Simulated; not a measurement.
A starting guess for Nb$_{3}$Sn:

```yaml
crystal:
  lattice:
    - [5.27300, 0.00000, 0.00000]
    - [0.00000, 5.27300, 0.00000]
    - [0.00000, 0.00000, 5.27300]
  atoms:
    - { symbol: Sn, position: [0.00000, 0.00000, 0.00000] }
    - { symbol: Sn, position: [0.50000, 0.50000, 0.50000] }
    - { symbol: Nb, position: [0.25000, 0.00000, 0.50000] }
    - { symbol: Nb, position: [0.50000, 0.75000, 0.00000] }
    - { symbol: Nb, position: [0.75000, 0.00000, 0.50000] }
    - { symbol: Nb, position: [0.50000, 0.25000, 0.00000] }
    - { symbol: Nb, position: [0.00000, 0.50000, 0.75000] }
    - { symbol: Nb, position: [0.00000, 0.50000, 0.25000] }
```

Problem. What pressure does PBEsol in a plane-wave PAW code find here?

Solution. -1.5 GPa.

Problem. Cell and atoms are relaxed under the start's symmetry. What changes?

Solution. The volume shrinks by 0.9 % and the energy changes by -1 meV/atom; space group Pm-3n. Structure at the end of this first relaxation, on a coarse k-mesh:
```yaml
crystal:
  lattice:
    - [5.25786, 0.00000, 0.00000]
    - [0.00000, 5.25786, 0.00000]
    - [0.00000, 0.00000, 5.25786]
  atoms:
    - { symbol: Sn, position: [0.00000, 0.00000, 0.00000] }
    - { symbol: Sn, position: [0.50000, 0.50000, 0.50000] }
    - { symbol: Nb, position: [0.25000, 0.00000, 0.50000] }
    - { symbol: Nb, position: [0.50000, 0.75000, 0.00000] }
    - { symbol: Nb, position: [0.75000, 0.00000, 0.50000] }
    - { symbol: Nb, position: [0.50000, 0.25000, 0.00000] }
    - { symbol: Nb, position: [0.00000, 0.50000, 0.75000] }
    - { symbol: Nb, position: [0.00000, 0.50000, 0.25000] }
```

Symmetry was held in the PBEsol relaxation. The run is not spin-polarised. Scalar-relativistic: spin–orbit coupling is off unless named, which matters more the heavier the elements.

Potentials: the later of the program's two PAW sets.
